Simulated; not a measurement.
**FrBr (zincblende structure)**

Method: r²SCAN, scalar-relativistic; no spin polarisation; PAW, 600 eV, Γ-centred 6×6×6 mesh, 0.05 eV Gaussian smearing. The datasets are the program's generated set soft_2.

```cif
data_structure
_symmetry_space_group_name_H-M 'F-43m'
_symmetry_Int_Tables_number 216
_cell_length_a 8.3319
_cell_length_b 8.3319
_cell_length_c 8.3319
_cell_angle_alpha 90.000
_cell_angle_beta 90.000
_cell_angle_gamma 90.000
_cell_volume 578.41
loop_
_atom_site_label
_atom_site_type_symbol
_atom_site_symmetry_multiplicity
_atom_site_Wyckoff_symbol
_atom_site_fract_x
_atom_site_fract_y
_atom_site_fract_z
_atom_site_occupancy
Fr1 Fr 4 a 0.00000 0.00000 0.00000 1
Br1 Br 4 d 0.25000 0.25000 0.75000 1
```

The structure was built from a prototype; whether the compound forms in it isn't claimed.

**Question.** Which orbitals make up the states within about 0.6 eV of each band edge?

**Answer.** Valence edge: Br 4p 96 %. Conduction edge: Fr 7s 89 %, Br 4s 9 %. Shares are among the projected shells; the gap is 4.21 eV.

Density of states (tetrahedra, averaged over 0.5 eV; states/eV per cell of 2 atoms; energy in eV from the Fermi level; projections on Löwdin-orthogonalised atomic orbitals, summed over sites):

```tsv
E	total	Br 4p	Fr 7s	Fr 6p	Br 4s	Fr 6s
-2.60	3.9	3.6	0.2	0.0	0.0	0.0
-2.10	8.1	7.8	0.0	0.2	0.0	0.0
-1.60	0.0	0.0	0.0	0.0	0.0	0.0
-1.10	0.0	0.0	0.0	0.0	0.0	0.0
-0.60	0.0	0.0	0.0	0.0	0.0	0.0
-0.10	0.0	0.0	0.0	0.0	0.0	0.0
0.40	0.0	0.0	0.0	0.0	0.0	0.0
0.90	0.0	0.0	0.0	0.0	0.0	0.0
1.40	0.0	0.0	0.0	0.0	0.0	0.0
1.90	0.0	0.0	0.0	0.0	0.0	0.0
2.40	0.2	0.0	0.1	0.0	0.0	0.0
2.90	0.4	0.0	0.3	0.0	0.0	0.0
3.40	0.8	0.0	0.6	0.0	0.0	0.0
3.90	2.7	0.1	1.0	0.0	0.0	0.0
4.40	2.6	0.0	0.2	0.0	0.0	0.0
4.90	1.1	0.0	0.0	0.0	0.0	0.0
```

Formal charges Fr⁺, Br⁻ balance and leave closed shells on every ion, so a band insulator is expected, and the gap is 4.21 eV.

Crossing the gap moves an electron from the anion's filled p shell to the metal's empty orbitals, as in ionic insulators.

Kohn–Sham gaps of semilocal functionals lie under measured ones, often by a third or more. Scalar-relativistic only: spin–orbit splittings of the heavy atoms' levels are missing.

The r2SCAN single point behind this (2 atoms in its input) took 28 s of wall time on 2 threads (processor not recorded). The program was a development build.
